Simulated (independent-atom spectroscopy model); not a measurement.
**Electron backscattering and penetration of V₄SiSb₂**

Material: V₄SiSb₂, density 6.911 g/cm³ (from a DFT-relaxed cell). Simulated by single-scattering Monte Carlo in a thick homogeneous target (6000 tracks per energy, so values carry statistical noise): Dirac partial-wave elastic cross sections of free atoms and continuous slowing down by the Joy-Luo formula, without straggling or secondary electrons. Tracks are followed down to 3 % of the beam energy or 100 eV, whichever is larger.

Beam tilt 45° from the normal.

```
beam (keV)  backscatter coefficient  mean exit energy / beam energy  depth holding 99 % of tracks (nm)  median deposition depth (nm)  radius holding 90 % of exits (nm)
         5                     0.41                            0.74                                140                            38                                 80
         7                     0.44                            0.73                                230                            65                                140
        30                     0.45                            0.76                               2500                           710                               1500
```

Run: 1.5 s of CPU time on 1 thread of Intel(R) Xeon(R) Processor @ 2.60GHz (shared host), peak memory 0.87 GiB.
